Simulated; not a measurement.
Input:

Input:
```yaml
crystal:
  lattice:
    - [5.3471832535, 0.0, 0.0]
    - [0.0, 10.2228593641, 0.0]
    - [0.0, 0.0, 3.8667596816]
  atoms:
    - { symbol: Si, position: [0.0935878055, 0.6553755292, 0.5] }
    - { symbol: Si, position: [0.9064121945, 0.3446244708, 0.5] }
    - { symbol: Si, position: [0.5935878055, 0.8446244708, 0.5] }
    - { symbol: Si, position: [0.4064121945, 0.1553755292, 0.5] }
    - { symbol: Si, position: [0.5, 0.5, 0.0] }
    - { symbol: Si, position: [0.0, 0.0, 0.0] }
    - { symbol: Rh, position: [0.3339522183, 0.3924651648, 0.5] }
    - { symbol: Rh, position: [0.6660477817, 0.6075348352, 0.5] }
    - { symbol: Rh, position: [0.8339522183, 0.1075348352, 0.5] }
    - { symbol: Rh, position: [0.1660477817, 0.8924651648, 0.5] }
    - { symbol: Rh, position: [0.3393760445, 0.7124573551, 0.0] }
    - { symbol: Rh, position: [0.6606239555, 0.2875426449, 0.0] }
    - { symbol: Rh, position: [0.8393760445, 0.7875426449, 0.0] }
    - { symbol: Rh, position: [0.1606239555, 0.2124573551, 0.0] }
    - { symbol: Rh, position: [0.5, 0.0, 0.0] }
    - { symbol: Rh, position: [0.0, 0.5, 0.0] }
kpoints:
  mp_grid: { grid: [8, 4, 11] }
hamiltonian:
  xc: r2scan
  pseudopotentials: { kind: paw }
scf:
  occupations: { method: gaussian, width: 0.05 }
relax:
  f_tol: 0.01
  max_steps: 60
  cell: { stress_tol: 0.015 }
output: { eigenvalues: true }
```

Output (shortened):

```
Pseudopotential: Si, paw, valence charge 4
Pseudopotential: Rh, paw, valence charge 17
Functional definition: r2SCAN
Crystal: 16 atoms, lattice volume = 211.371 Å³
Basis set: ecut = 500 eV, 5357 PW (Γ), exchange–correlation on 160×300×120 points (64 copies of the dense FFT grid, shifted against one another)
Bands: 117, of which v1, the nominal top of the filled ones, is band 97 counted from 1 (96 counted from 0)
Symmetry: 8 space group operations
Space group: Pbam (ITA 55), of the structure as read, at distance tolerance 6.0e-5 Å
k-points: 90 of 352
SCF 1 converged in 10 iterations: F = -67999.529214 eV  dr2 = 1.49e-8
relax step   1: F+E_penalty+E_count = -67999.52921399 eV  Δ(F+E_penalty+E_count) = +0.000e0 eV  max|allowed force component| = 1.569e-2 eV/Å  Δτ_max = 0.0000 Å  P = -0.011 GPa  Ω = 211.371 Å³  (10 SCF iters, dr2 threshold 1.00e-7 eV, accepted)
Crystal: 16 atoms, lattice volume = 211.388 Å³
Basis set: ecut = 500 eV, 5353 PW (Γ), exchange–correlation on 160×300×120 points (64 copies of the dense FFT grid, shifted against one another)
SCF 2 converged in 8 iterations: F = -67999.529271 eV  dr2 = 3.01e-9
relax step   2: F+E_penalty+E_count = -67999.52927127 eV  Δ(F+E_penalty+E_count) = -5.729e-5 eV  max|allowed force component| = 4.111e-3 eV/Å  Δτ_max = 0.0020 Å  P = -0.017 GPa  Ω = 211.388 Å³  energy of the carried Pulay correction = -3.558e-6 eV  (8 SCF …
Crystal: 16 atoms, lattice volume = 211.367 Å³
Basis set: ecut = 500 eV, 5349 PW (Γ), exchange–correlation on 160×300×120 points (64 copies of the dense FFT grid, shifted against one another)
SCF 3 converged in 5 iterations: F = -67999.529297 eV  dr2 = 1.07e-8
relax step   3: F+E_penalty+E_count = -67999.52929681 eV  Δ(F+E_penalty+E_count) = -2.554e-5 eV  max|allowed force component| = 2.595e-3 eV/Å  Δτ_max = 0.0005 Å  P = +0.006 GPa  Ω = 211.367 Å³  energy of the carried Pulay correction = +6.759e-7 eV  (5 SCF …
Crystal: 16 atoms, lattice volume = 211.370 Å³
SCF 4 converged in 8 iterations: F = -67999.529304 eV  dr2 = 1.98e-10
relax step   4: F+E_penalty+E_count = -67999.52930365 eV  Δ(F+E_penalty+E_count) = -6.837e-6 eV  max|allowed force component| = 2.014e-3 eV/Å  Δτ_max = 0.0014 Å  P = -0.013 GPa  Ω = 211.370 Å³  energy of the carried Pulay correction = +1.807e-7 eV  (8 SCF …
Crystal: 16 atoms, lattice volume = 211.356 Å³
SCF 5 converged in 6 iterations: F = -67999.529309 eV  dr2 = 7.60e-10
relax step   5: F+E_penalty+E_count = -67999.52930862 eV  Δ(F+E_penalty+E_count) = -4.971e-6 eV  max|allowed force component| = 3.344e-4 eV/Å  Δτ_max = 0.0002 Å  P = +0.003 GPa  Ω = 211.356 Å³  energy of the carried Pulay correction = +2.982e-6 eV  (6 SCF …
Crystal: 16 atoms, lattice volume = 211.356 Å³
SCF 6 converged in 6 iterations: F = -67999.529306 eV  dr2 = 6.08e-12
relax step   6: F+E_penalty+E_count = -67999.52930631 eV  Δ(F+E_penalty+E_count) = +2.306e-6 eV  max|allowed force component| = 3.350e-4 eV/Å  Δτ_max = 0.0000 Å  P = +0.003 GPa  Ω = 211.356 Å³  stress off target by 3.76e-3 GPa  SCF on the basis re-selected at …
SCF converged after 6 iterations
Stability not checked: this state was not tested for a lower state beside it, because too few of the mixer's solves of this state at the end of the SCF gave a …
Free energy (F): -67999.529306 eV
Harris-Foulkes:  -67999.529306 eV  (|F-HF|=2.91e-11)
Internal energy: -67999.519540 eV  (E = F + TS)
E sigma→0 (E₀):  -67999.524423 eV
Entropy (-TS):   -0.009766 eV (-0.610 meV/atom)
Fermi energy:    18.895830 eV
--- Per-component energies (eV) ---
  E_band       = -1294.521953
  E_kinetic    = 6029.359653
  E_local      = -19549.122914  (includes V_loc(G=0)·N_el)
  E_nonlocal   = 3700.351569
  E_hartree    = 7272.697050
  E_xc         = -2495.825207
  E_vxc        = -3473.921017  (∫ρ·V_xc dr)
  E_paw        = -39167.206344  (= ΣΔE_a)
  E_vpaw       = -2776.155454  (= ΣTr[D̂ρ^β])
  E_aug_tail   = 0.006403  (compensation charges beyond the density's cutoff)
  E_vtau       = 229.565947  (kinetic-family band-sum trace: ∫τ·v_τ [+ j·A + Jᵃ·Aᵃ] dr)
  E_ewald      = -23785.621559
  E_core_change = -4.158192  (= ΣΔE_core)
  E_smearing   = -0.009766  (= −TS)
  E_closure    = 0.000000  (closes the sum)
  Σ components = -67999.529306   (vs F -67999.529306, Δ=0.00e0)
--- Forces (eV/Å), atoms counted from 1 ---
  atom   1  Si     0.00009858     0.00010218     0.00000000
  atom   2  Si    -0.00009858    -0.00010218     0.00000000
  atom   3  Si     0.00009858    -0.00010218     0.00000000
  atom   4  Si    -0.00009858     0.00010218     0.00000000
  atom   5  Si     0.00000000     0.00000000     0.00000000
  atom   6  Si     0.00000000     0.00000000     0.00000000
  atom   7  Rh     0.00004476     0.00001731     0.00000000
  atom   8  Rh    -0.00004476    -0.00001731     0.00000000
  atom   9  Rh     0.00004476    -0.00001731     0.00000000
  atom  10  Rh    -0.00004476     0.00001731     0.00000000
  atom  11  Rh     0.00033503    -0.00017249     0.00000000
  atom  12  Rh    -0.00033503     0.00017249     0.00000000
  atom  13  Rh     0.00033503     0.00017249     0.00000000
  atom  14  Rh    -0.00033503    -0.00017249     0.00000000
  atom  15  Rh     0.00000000     0.00000000     0.00000000
  atom  16  Rh     0.00000000     0.00000000     0.00000000
  max |Σ_I F_I| component: 0.00e0 eV/Å
--- Stress (GPa, compression-positive) ---
        0.003758       0.000000       0.000000
        0.000000       0.001224       0.000000
        0.000000       0.000000       0.003634
  P = ⅓ Tr σ = 0.0029 GPa (0.029 kbar)
--- Band table (eV; the first three rows and the last of 90) ---
  k-point 0: bands = ["-62.0070", "-62.0044", "-61.9739", "-61.9732", "-61.9221", "-61.9185", "-61.8864", "-61.8841", "-61.8814", "-61.8773", "-29.3168", "-29.2833", "-29.2354", "-29.2237", "-29.2180", "-29.2005", "-29.1957", "-29.1776", "-29.1382", …
  k-point 1: bands = ["-62.0066", "-62.0041", "-61.9739", "-61.9732", "-61.9216", "-61.9183", "-61.8868", "-61.8847", "-61.8814", "-61.8777", "-29.3164", "-29.2844", "-29.2378", "-29.2215", "-29.2167", "-29.2020", "-29.1924", "-29.1870", "-29.1483", …
  k-point 2: bands = ["-62.0054", "-62.0032", "-61.9738", "-61.9731", "-61.9204", "-61.9176", "-61.8880", "-61.8864", "-61.8814", "-61.8785", "-29.3153", "-29.2870", "-29.2392", "-29.2273", "-29.2075", "-29.2063", "-29.2034", "-29.1866", "-29.1660", …
  k-point 89: bands = ["-61.9875", "-61.9875", "-61.9867", "-61.9867", "-61.9149", "-61.9149", "-61.8928", "-61.8928", "-61.8813", "-61.8813", "-29.2541", "-29.2541", "-29.2421", "-29.2421", "-29.2364", "-29.2364", "-29.2024", "-29.2024", "-29.1582", …
--- Relaxed structure (5 steps of the walk, 5 accepted, 1 SCFs on fresh bases) ---
  F+E_penalty+E_count = -67999.52930631 eV   max|allowed force component| = 3.350e-4 eV/Å   (the final SCF, on the basis selected at the relaxed cell)
  cell:  # Å, volume = 211.3557 Å³
    - [5.346675542327245, 0.0, 0.0]
    - [0.0, 10.222880567831885, 0.0]
    - [0.0, 0.0, 3.866844894015968]
  atoms:
    - { symbol: Si, position: [0.09361745999412215, 0.6552400350155277, 0.4999999999999999] }
    - { symbol: Si, position: [0.9063825400058777, 0.3447599649844724, 0.4999999999999999] }
    - { symbol: Si, position: [0.5936174599941222, 0.8447599649844724, 0.4999999999999999] }
    - { symbol: Si, position: [0.40638254000587776, 0.1552400350155277, 0.4999999999999999] }
    - { symbol: Si, position: [0.5, 0.5, 0.0] }
    - { symbol: Si, position: [0.0, 0.0, 0.0] }
    - { symbol: Rh, position: [0.3341112619812167, 0.392524524137366, 0.4999999999999999] }
    - { symbol: Rh, position: [0.6658887380187832, 0.607475475862634, 0.4999999999999999] }
    - { symbol: Rh, position: [0.8341112619812165, 0.10747547586263395, 0.4999999999999999] }
    - { symbol: Rh, position: [0.16588873801878326, 0.8925245241373662, 0.4999999999999999] }
    - { symbol: Rh, position: [0.3390483312710656, 0.7123925994513671, 0.0] }
    - { symbol: Rh, position: [0.6609516687289342, 0.2876074005486329, 0.0] }
    - { symbol: Rh, position: [0.8390483312710656, 0.787607400548633, 0.0] }
    - { symbol: Rh, position: [0.1609516687289343, 0.21239259945136715, 0.0] }
    - { symbol: Rh, position: [0.5, 0.0, 0.0] }
    - { symbol: Rh, position: [0.0, 0.5, 0.0] }
```

Cost: about 28 core-minutes (a rough figure) on shared cores.

The workflow started from a Materials Project entry (that database holds measured and hypothetical structures alike); the Crystallography Open Database copy checked does not list it. Its standing as an ambient phase is unchecked. The r²SCAN relaxation kept the symmetry of its start; whether a distortion lowers the energy is not shown. No spin polarisation was allowed. Scalar-relativistic: spin–orbit coupling is off unless named, which matters more the heavier the elements.

Potentials: the later of the program's two PAW sets.

The program is a plane-wave DFT code.
